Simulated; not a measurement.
hypothetical SiGe (space group P-6m2)

```yaml
crystal:
  lattice:
    - [3.60580, 0.00000, 0.00000]
    - [-1.80290, 3.12272, 0.00000]
    - [0.00000, 0.00000, 3.15977]
  atoms:
    - { symbol: Ge, position: [0.00000, 0.00000, 0.00000] }
    - { symbol: Si, position: [0.66667, 0.33333, 0.50000] }
```

The slice is a (-1 1 0 0) plane (indices of the conventional cell) through the point (0.000, 0.000, 0.000) (fractional), spanned by u = [001] and v = [110] in vectors of this cell: u (3.16 Å) and v (3.61 Å, at 90° to u). It covers one period; positions are fractions (u, v).

Computed with PBEsol (plane waves to 420 eV, PAW, scalar-relativistic). k mesh 15×15×15. Inside the PAW spheres the values are not all-electron values, and peaks at nuclei hang on which shells count as valence. SiGe was placed on the given prototype; in this space group it isn't among the measured cells at hand, so it is a hypothetical phase, unless it forms under other conditions. SiGe was relaxed with its symmetry unable to fall.

Q: Sketch the electron localisation function (ELF) on this plane as a map.

A: 
```
|xxxxxx  --====--..  ..--====--  xxxx|
|xxxx  ::======--::..::--======::  xx|
|  ..--==++++++==::::::==++++++==--..|
|====++++******++==--==++******++++==|
|++++****######**********######****++|
|******##%%%%%%%%%%%%%%%%%%%%%%##****|
|******####%%%%@@@@@@@@@@%%%%####****|
|----==++**##@@@@@@@@@@@@@@##**++==--|
|....::==++##%%@@@@@@@@@@%%##++==::..|
|....::--++##%%@@@@@@@@@@%%##++--::..|
|....::==++##%%@@@@@@@@@@%%##++==::..|
|----==++**##@@@@@@@@@@@@@@##**++==--|
|******####%%%%@@@@@@@@@@%%%%####****|
|******##%%%%%%%%%%%%%%%%%%%%%%##****|
|++++****######**********######****++|
|====++++******++==--==++******++++==|
|  ..--==++++++==::::::==++++++==--..|
|xxxx  ::======--::..::--======::  xx|
|xxxxxx  --====--..  ..--====--  xxxx|
|xxxxxx  --====--..  ..--====--  xxxx|
```
Scale: ten equal steps from 0.13 (start of ' ') to 0.63 (end of '@'), in the order ' .:-=+*#%@'. Values: electron localisation function (ELF). The map has 18 points along u (two characters each, u = 0 at the left) and 20 along v (v = 0 in the bottom row). Points within 0.5 Å of a nucleus are blanked (x), as the pseudised field means little there.
